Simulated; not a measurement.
ThTl₃ in the AuCu3-type structure

Level of theory: DFT, LDA, scalar-relativistic, no spin polarisation; plane waves to 420 eV with PAW datasets, 8×8×8 k-mesh, Gaussian smearing of 0.05 eV. The datasets are the program's generated set soft_2.

Space group Pm-3m (No. 221). a = 4.700 Å, b = 4.700 Å, c = 4.700 Å, α = 90.00°, β = 90.00°, γ = 90.00°
| atom | site | symmetry | x | y | z |
| --- | --- | --- | --- | --- | --- |
| Th | 1a | m-3m | 0.0000 | 0.0000 | 0.0000 |
| Tl | 3c | 4/mm.m | 0.0000 | 0.5000 | 0.5000 |

The start was a prototype's sites filled with these elements; the Crystallography Open Database holds the compound in this structure.

The cell is relaxed to zero pressure at this level.

The run used a cell of 4 atoms; the mesh refers to it.

```json
{
 "Volume": "25.96 Å³/atom",
 "Band gap": "zero (metallic)",
 "Density of states at the Fermi level": "0.83 states/(eV·atom)",
 "f electrons (orthogonalised atomic orbitals)": "Th 0.50",
 "Formation energy from the elements (0 K, uncorrected)": "-0.26 eV/atom"
}
```

The calculation's cell holds 51 valence electrons, an odd number. Without magnetic order each band takes two, so one stays part-filled and the crystal must be a metal. (Only strong correlation, outside this picture, could make a Mott insulator of it.)

**The experiment.** The Crystallography Open Database holds a cell as deposited of cubic ThTl3 (space group Pm-3m), temperature not stated (1970): a = 4.748 Å, 26.76 Å³/atom.

**Comparison.** The computed cell (4.700 Å, 25.96 Å³/atom) differs from the database's by −3.0 % in volume, about −1.0 % in length. LDA overbinds and usually gives cells that are too small. Spin–orbit coupling, left out, also moves the volume of such heavy elements' compounds.

For elements this heavy, spin–orbit coupling would shift levels and gaps; it isn't included here.

Run time: the LDA single point behind this (4 atoms in its input) took 10 s of wall time on 4 threads (processor not recorded). The command was `dft run input.yaml --threads 4 --pin off --max-ram 4096MiB --backend cpu --events-out ev --progress --plain --runs-dir out`. The program was a development build.
